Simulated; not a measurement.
A starting guess for GaSb:

```yaml
crystal:
  lattice:
    - [3.71549, 0.00000, 0.00000]
    - [-1.85774, 3.21771, 0.00000]
    - [0.00000, 0.00000, 3.62613]
  atoms:
    - { symbol: Ga, position: [0.00000, 0.00000, 0.00000] }
    - { symbol: Sb, position: [0.66667, 0.33333, 0.50000] }
```

Question: What pressure does PBE (plane waves, PAW) find here?

Answer: 9.0 GPa.

Question: Cell and atoms are relaxed under the start's symmetry. What changes?

Answer: The volume grows by 16.4 % and the energy changes by -91 meV/atom; space group P-6m2. Structure at the end of this first relaxation, on a coarse k-mesh:
```yaml
crystal:
  lattice:
    - [3.99321, 0.00000, 0.00000]
    - [-1.99661, 3.45822, 0.00000]
    - [0.00000, 0.00000, 3.65452]
  atoms:
    - { symbol: Ga, position: [0.00000, 0.00000, 0.00000] }
    - { symbol: Sb, position: [0.66667, 0.33333, 0.50000] }
```

The cell is a constructed one: a structure type filled with these elements; neither database checked (COD, Materials Project) lists it. It is not the phase usual at ambient conditions (space group No. 216). The cell was relaxed with PBE under the symmetry of its start; its stability against distortions is not shown here. Spin–orbit coupling is left out wherever it is not named.

Potentials: the earlier of the program's two PAW sets.
